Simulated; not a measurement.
# TiC (rock salt), frozen-phonon scan

TiC (rock salt)

```xyz
4
Lattice="0.0000 4.2932 4.2932 2.1466 0.0000 2.1466 2.1466 2.1466 0.0000" Properties=species:S:1:pos:R:3 pbc="T T T"
Ti     0.0000     0.0000     0.0000
Ti     2.1466     2.1466     4.2932
C      2.1466     2.1466     2.1466
C      2.1466     4.2932     4.2932
```

A phonon eigenvector at L = (0.5, 0.0, 0.0) is frozen into this cell: atom i moves by Q times the vector below, so Q is the largest atomic displacement, in Å. The cell is held. (q is in reciprocal vectors of the primitive cell; the cell shown is doubled to hold the pattern.)

```json
[
 {"atom": "C3", "x": "-0.577", "y": "0.577", "z": "0.577"},
 {"atom": "C4", "x": "0.577", "y": "-0.577", "z": "-0.577"}
]
```

Atoms not listed stay in place.

Level of theory: PBEsol (plane waves to 420 eV, PAW, scalar-relativistic). k mesh 19×19×19 (Γ-centred), Fermi-Dirac smearing 0.05 eV. The energy includes the smearing's −TS. Compression counts positive. With partly filled bands, energies and forces of such displacements shift with the k mesh and the smearing. The relaxation of TiC began in Pnma and ended in this group. TiC is run without spin polarisation. TiC was relaxed with its symmetry unable to fall. The zero of ΔE is the undisplaced structure.

```csv
Q (Å),ΔE (meV/cell),P (GPa),−dE/dQ from forces (eV/Å)
-0.180,757,4.7,8.304
-0.150,528,3.3,6.978
-0.120,339,2.1,5.619
-0.090,191,1.2,4.235
-0.060,85,0.5,2.833
-0.030,21,0.1,1.419
0.000,0,0.0,0.000
0.030,21,0.1,-1.419
0.060,85,0.5,-2.833
0.090,191,1.2,-4.235
0.120,339,2.1,-5.619
0.150,528,3.3,-6.978
0.180,757,4.7,-8.304
```

Summary:

Energy at Q = 0.180 Å: 757 meV/cell
Space group of the distorted cell: R-3m (No. 166), lowered from Fm-3m
Symmetry of the curve: even: the same for both signs
Shape of the curve: a single well with its minimum at or next to zero displacement
Harmonic wavenumber from the curvature (finite differences): 732 cm⁻¹
Wavenumber by perturbation theory (DFPT, on another k mesh): 732 cm⁻¹

(A displaced cell: forces are minus the slopes of the energy, force constants its curvatures, and phonons follow from these.)
